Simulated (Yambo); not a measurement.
Yambo run on Mg2SeS (space group P-4m2, No. 115). The wavefunctions are PBE (stringent potentials; Quantum ESPRESSO, PseudoDojo norm-conserving, 104 Ry, no spin-orbit coupling) ones on a 4×4×2 mesh (25 occupied bands); a = b = 4.098 Å, c = 5.787 Å, α = β = γ = 90.00°.

Yambo input:

```
rim_cut
gw0
dyson
el_el_corr
HF_and_locXC
cohsex
em1s
RandQpts= 1000000
RandGvec= 1 Ry
EXXRLvcs= 104 Ry
VXCRLvcs= 416 Ry
Chimod= "HARTREE"
% BndsRnXs
 18 | 323 |
%
NGsBlkXs= 12 Ry
% LongDrXs
 1.0 | 1.0 | 1.0 |
%
ExtendOut
% QPkrange
 1 | 1 | 25 | 26 |
%
```

k points by index: 1 = Γ.

Resulting energies as the program prints them:

```
#    K-point    Band    Eo [eV]    E [eV]    E-Eo [eV]    Vxc [eV]    Vnlxc [eV]    Sc|Eo [eV]    Re(Z)    Im(Z)
#
    1    25    0.000000    -3.460305    -3.460305    -13.59701    -16.50787    -0.549449    1.000000    0.000000
    1    26    2.852197    2.013839    -0.838358    -9.066534    -5.329374    -4.575517    1.000000    0.000000
```
(The two width columns are left out.) Convergence of these settings isn't established.

Geometry relaxed with PBEsol.

The structure is a Materials Project entry; no match was found in the copy of COD used, and its stability was not checked.
